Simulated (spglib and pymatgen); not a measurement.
TlInTe2 in I4/mcm

Space group I4/mcm (No. 140); a = 8.6561 Å, b = 8.6561 Å, c = 7.2957 Å, α = 90.00°, β = 90.00°, γ = 90.00°

```
atom  site  symmetry       x       y       z
----  ----  --------  ------  ------  ------
Tl      4a       422  0.0000  0.0000  0.2500
In      4b      -42m  0.0000  0.5000  0.2500
Te      8h      m.2m  0.1771  0.3229  0.0000
```

Do the factor-group analysis of the Γ-point phonons.

Point group 4/mmm, 8 atoms in the primitive cell, 24 modes. Γ = A1g + 2A2g + B1g + 2B2g + 3Eg + 3A2u + B1u + 4Eu. Acoustic: A2u + Eu. IR active: 2A2u + 3Eu. Raman active: A1g + B1g + 2B2g + 3Eg. Silent: 2A2g + B1u. (Labels as in phonopy's character tables, standard setting.)

Can this crystal be polar, piezoelectric or chiral, and how many independent tensor components has it?


```
Property                                                                               Result
------------------------  -------------------------------------------------------------------
Point group                                                                             4/mmm
Centre of inversion                                                                       yes
Chiral (Sohncke) group                                                                     no
Spontaneous polarisation                                                            forbidden
Dielectric tensor                                       2 independent; non-zero ε11, ε22, ε33
Piezoelectric tensor                                                                 all zero
Elastic tensor            6 independent; non-zero C11, C12, C13, C22, C23, C33, C44, C55, C66
```

(Cartesian frame: a along x, b in the xy plane; Voigt indices.)

The structure is the DFT-relaxed one (GGA, GGA+U or r2SCAN) of Materials Project entry mp-22791. Analysis: spglib and pymatgen, 0.01 Å.
